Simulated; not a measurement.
Rb2Te:
```cif
data_Rb8Te4
_chemical_formula_sum 'Rb8 Te4'
_space_group_name_H-M_alt 'Fm-3m'
_space_group_IT_number 225
_space_group_name_Hall '-F 4 2 3'
_cell_length_a 8.60163
_cell_length_b 8.60163
_cell_length_c 8.60163
_cell_angle_alpha 90.000
_cell_angle_beta 90.000
_cell_angle_gamma 90.000
loop_
_atom_site_label
_atom_site_type_symbol
_atom_site_symmetry_multiplicity
_atom_site_Wyckoff_symbol
_atom_site_fract_x
_atom_site_fract_y
_atom_site_fract_z
_atom_site_occupancy
Rb1 Rb 8 c 0.25000 0.25000 0.25000 1
Te1 Te 4 a 0.00000 0.00000 0.00000 1
```
(The calculation used a cell of 3 atoms; values per cell refer to that cell.)

Relaxed with PBE in a plane-wave PAW code. Indices refer to the conventional cell of Fm-3m, a = 8.602 Å, b = 8.602 Å, c = 8.602 Å, α = 90.00°, β = 90.00°, γ = 90.00°.

Problem. Simulate the powder diffraction pattern (Co Kα, λ = 1.79026 Å; lines above 1 %) up to 2θ = 90°.

Solution. Simulated powder pattern, Co Kα, λ = 1.79026 Å (kinematic, ideal powder, no thermal factors, no anomalous dispersion; the 30 strongest lines at most, above 1 %, up to 2θ = 90°):

| 2θ (°) | d (Å) | I/Imax (%) | hkl |
|---|---|---|---|
| 20.77 | 4.966 | 40 | (111) |
| 24.03 | 4.301 | 3.5 | (200) |
| 34.24 | 3.041 | 100 | (220) |
| 40.38 | 2.593 | 22 | (311) |
| 42.26 | 2.483 | 1.1 | (222) |
| 49.20 | 2.150 | 18 | (400) |
| 53.95 | 1.973 | 9.6 | (331) |
| 55.47 | 1.923 | 1.4 | (420) |
| 61.30 | 1.756 | 38 | (422) |
| 65.47 | 1.655 | 7.2 | (511)+(333) |
| 72.13 | 1.521 | 12 | (440) |
| 76.00 | 1.454 | 7.2 | (531) |
| 82.32 | 1.360 | 17 | (620) |
| 86.06 | 1.312 | 2.7 | (533) |

The first step of the workflow began from a Materials Project structure, measured or hypothetical; the Crystallography Open Database copy checked does not list it. Whether it is the stable phase at ambient conditions was not checked. The cell was relaxed with PBE under the symmetry of its start; its stability against distortions is not shown here. Spin–orbit coupling is left out wherever it is not named.

Potentials: the later of the program's two PAW sets.
